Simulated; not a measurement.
# KNaICl: a vibration from a frozen displacement

Theory: DFT PBEsol, scalar-relativistic, plane waves, PAW. Cutoff 420 eV, Γ-centred 6×6×4 k-points, Gaussian smearing of 0.05 eV. Spin–orbit coupling is left out, which matters for the heavy elements here. No spin polarisation. Energies are free energies at this smearing, counted from the undisturbed cell; pressure is positive in compression.

Reference structure (relaxed at this level; it needn't be the usual structure):

```
K Na I Cl
1.0
     4.42597    0.00000    0.00000
     0.00000    4.42597    0.00000
     0.00000    0.00000    6.68441
K Na I Cl
1 1 1 1
Direct
  0.50000 0.50000 0.50000
  0.00000 0.00000 0.00000
  0.50000 0.50000 0.00000
  0.00000 0.00000 0.50000
```

Every Cl atom is moved by x along the Cartesian unit vector (-0.707, -0.707, 0.000); the cell and all other atoms stay fixed. The cell's volume is 130.94 Å³; the moved atoms weigh 35.450 u together and the others 188.993 u. Some rows repeat others by symmetry and weren't run.

| x (Å) | ΔE (meV/cell) | total force on the moved atoms along the move (eV/Å) | pressure (GPa) |
| --- | --- | --- | --- |
| -0.5000 | 259.46 | 1.3629 | 1.1338 |
| -0.4375 | 184.32 | 1.0526 | 0.8324 |
| -0.3750 | 126.61 | 0.8033 | 0.5891 |
| -0.3125 | 82.90 | 0.6026 | 0.3958 |
| -0.2500 | 50.49 | 0.4400 | 0.2460 |
| -0.1875 | 27.30 | 0.3062 | 0.1347 |
| -0.1250 | 11.79 | 0.1930 | 0.0580 |
| -0.0625 | 2.90 | 0.0932 | 0.0131 |
| 0.0000 | 0.00 | 0.0000 | -0.0017 |
| 0.0625 | 2.90 | -0.0932 | 0.0131 |
| 0.1250 | 11.79 | -0.1930 | 0.0580 |
| 0.1875 | 27.30 | -0.3062 | 0.1347 |
| 0.2500 | 50.49 | -0.4400 | 0.2460 |
| 0.3125 | 82.90 | -0.6026 | 0.3958 |
| 0.3750 | 126.61 | -0.8033 | 0.5891 |
| 0.4375 | 184.32 | -1.0526 | 0.8324 |
| 0.5000 | 259.46 | -1.3629 | 1.1338 |

**Question.** What frequency belongs to this motion?

**Answer.** The force constant is k = −dF/dx = 1.491 eV/Å², from the parabola through x = -0.0625, 0 and 0.0625. In every cell the moved atoms swing against the rest, so the mass is μ = m₁m₂/(m₁ + m₂) = 29.851 u, and ν̃ = 521.5 cm⁻¹ × √(|k|/μ) = 117 cm⁻¹. The pattern needn't be a normal mode: ν̃² is then a weighted mean of the squared nonzero frequencies at the zone centre of this cell, taken without macroscopic field, so it lies between the lowest and the highest of them.

**Question.** How far does the harmonic law reach?

**Answer.** At x = -0.500 Å, kx²/2 = 186.39 meV against the computed 259.46 meV (+39.2 %): the well stiffens in this direction at large amplitude.

**Question.** The pressure changes with x². What does that say about the frequency under compression?

**Answer.** With E = k(V)x²/2, k ∝ V^(−2γ) and x scaling with the cell as V^(1/3), P − P0 = −∂E/∂V = (2γ − 2/3) ΔE/V. At x = 0.1250 Å, V(P − P0) = 130.94 × 0.05975 / 160.2 eV = 48.84 meV and ΔE = 11.79 meV, so γ = 1/3 + V(P − P0)/(2ΔE) = 2.40. This is the Grüneisen parameter of the motion under uniform scaling of the cell: shrinking the cell evenly by 1 % in volume raises the frequency by about 2.40 %.

Cost: 9 runs of about 1.8 core-minutes in all, on Arm Neoverse V1 (shared hosts).